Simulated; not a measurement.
BaCd2Sb2:
```cif
data_BaCd2Sb2
_chemical_formula_sum 'Ba1 Cd2 Sb2'
_space_group_name_H-M_alt 'P-3m1'
_space_group_IT_number 164
_space_group_name_Hall '-P 3 2"'
_cell_length_a 4.86222
_cell_length_b 4.86222
_cell_length_c 8.14044
_cell_angle_alpha 90.000
_cell_angle_beta 90.000
_cell_angle_gamma 120.000
loop_
_atom_site_label
_atom_site_type_symbol
_atom_site_symmetry_multiplicity
_atom_site_Wyckoff_symbol
_atom_site_fract_x
_atom_site_fract_y
_atom_site_fract_z
_atom_site_occupancy
Ba1 Ba 1 a 0.00000 0.00000 0.00000 1
Cd1 Cd 2 d 0.33333 0.66667 0.36715 1
Sb1 Sb 2 d 0.66667 0.33333 0.26245 1
```

Relaxed with PBE. PBE in a plane-wave PAW code gives no gap.

Task: What gap does HSE06 give on the same cell (PAW)?

Result: 0.45 eV. The hybrid was solved on a coarser mesh and at special points; its gap is the smallest among all of these. On such a mesh it can open a false gap in a semimetal.

```
k  v1 PBE  c1 PBE  v1 HSE06  c1 HSE06
-  ------  ------  --------  --------
Γ    0.00    0.08      0.00      0.45
A   -0.66   -0.15     -0.74      0.46
K   -1.45    2.25         ?         ?
H   -1.50    1.69         ?         ?
M   -1.26    0.58         ?         ?
L   -0.72    0.87         ?         ?
```

Task: Top valence (v1) and lowest conduction level (c1) in eV from each method's valence maximum (which need not be a listed point): supply the withheld HSE06 values.

Result: 
- L, v1 HSE06: -0.80
- L, c1 HSE06: 1.36
- M, v1 HSE06: -1.35
- M, c1 HSE06: 1.06
- K, v1 HSE06: -1.60
- K, c1 HSE06: 2.95
- H, v1 HSE06: -1.63
- H, c1 HSE06: 2.24

Cost on shared cores: the PBE run (SCF on a 10×10×5 mesh, then bands and DOS) about 3 core-minutes (a rough figure), the HSE06 run (SCF on 4×4×2, then a few points) roughly 5 core-minutes; the tasks are unlike.

The first step of the workflow began from a Materials Project structure, measured or hypothetical; the Crystallography Open Database copy checked does not list it. Its standing as an ambient phase is unchecked. Symmetry was held in the PBE relaxation; of distortions, only those at the zone centre were tested. A small band overlap can be real or an error of a semilocal functional. Scalar-relativistic: spin–orbit coupling is off unless named, which matters more the heavier the elements.

Potentials: the later of the program's two PAW sets.
